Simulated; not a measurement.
LaTiHO2:
```
LaTiHO2
1.0
    3.97131     0.00000     0.00000
    0.00000     3.97131     0.00000
    0.00000     0.00000     3.62911
La Ti O H
1 1 2 1
Direct
  0.50000   0.50000   0.50000
  0.00000   0.00000   0.00000
  0.50000   0.00000   0.00000
  0.00000   0.50000   0.00000
  0.00000   0.00000   0.50000
```

Relaxed with PBEsol. Special points in fractions of this cell's reciprocal vectors: Γ (0.000, 0.000, 0.000); X (0.000, 0.500, 0.000); M (0.500, 0.500, 0.000); Z (0.000, 0.000, 0.500); R (0.000, 0.500, 0.500); A (0.500, 0.500, 0.500).

### Question
List the band energies nearest the Fermi level at these points for PBEsol (plane waves, PAW).

### Answer
In eV from the Fermi level; about four levels below and three above (degenerate sets whole), none deeper than 8.9 eV; points with the same levels are listed once.

```tsv
k	below	above
Γ	-0.81 -0.21 -0.14 -0.14	0.66 1.50 1.50
X	-5.75 -5.65 -5.55 -0.34	0.03 1.17 1.23
M	-6.49 -6.49 -6.32 -4.36	1.08 1.08 1.35
Z	-3.05 -0.69 -0.69 -0.45	0.61 1.48 1.60
R	-5.26 -4.99 -3.73 -1.84	0.67 1.07 1.20
A	-5.73 -5.63 -5.63 -4.26	0.81 0.95 0.95
```

Space group P4/mmm. The start of the workflow was typed in or built on a structure type; neither database checked (COD, Materials Project) lists it. Whether it is the stable phase at ambient conditions was not checked. The PBEsol relaxation kept the symmetry of its start; whether a distortion lowers the energy is not shown. The workflow began spin-polarised and lost its moments. The compound may be a true metal, but semilocal functionals without U, or a wrong spin order, can also close a gap. Scalar-relativistic: spin–orbit coupling is off unless named, which matters more the heavier the elements.

Potentials: the earlier of the program's two PAW sets. The files were generated under PBE; for other functionals the program regenerates the frozen cores, and for LDA and PBEsol the local potential too.
